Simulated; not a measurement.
Input:

B2Ir:
```cif
data_B4Ir2
_chemical_formula_sum 'Ir2 B4'
_space_group_name_H-M_alt 'P63/mmc'
_space_group_IT_number 194
_space_group_name_Hall '-P 6c 2c'
_cell_length_a 3.06133
_cell_length_b 3.06133
_cell_length_c 7.02068
_cell_angle_alpha 90.000
_cell_angle_beta 90.000
_cell_angle_gamma 120.000
loop_
_atom_site_label
_atom_site_type_symbol
_atom_site_symmetry_multiplicity
_atom_site_Wyckoff_symbol
_atom_site_fract_x
_atom_site_fract_y
_atom_site_fract_z
_atom_site_occupancy
Ir1 Ir 2 c 0.33333 0.66667 0.25000 1
B1 B 4 f 0.66667 0.33333 0.05965 1
```

This is the r²SCAN-relaxed structure.

Problem. All from r²SCAN (plane waves, PAW), unless another level is named. Estimate the electronic character.

Solution. metallic (no gap).

Problem. Give the density of states at the Fermi level.

Solution. 0.36 states/eV per atom (mean over ±0.08 eV).

Problem. Predict the formation energy from the elements (no fitted shifts).

Solution. -0.062 eV/atom.

Space group P6_3/mmc. The start of the workflow was typed in or built on a structure type; neither database checked (COD, Materials Project) lists it. Its standing as an ambient phase is unchecked. Symmetry was held in the r²SCAN relaxation; its stability against distortions is not shown here. No spin polarisation was allowed. The references are the lowest solids computed at this level, not always the standard phases. Scalar-relativistic: spin–orbit coupling is off unless named, which matters more the heavier the elements.

Potentials: the earlier of the program's two PAW sets. The files were generated under PBE; for other functionals the program regenerates the frozen cores, and for LDA and PBEsol the local potential too.
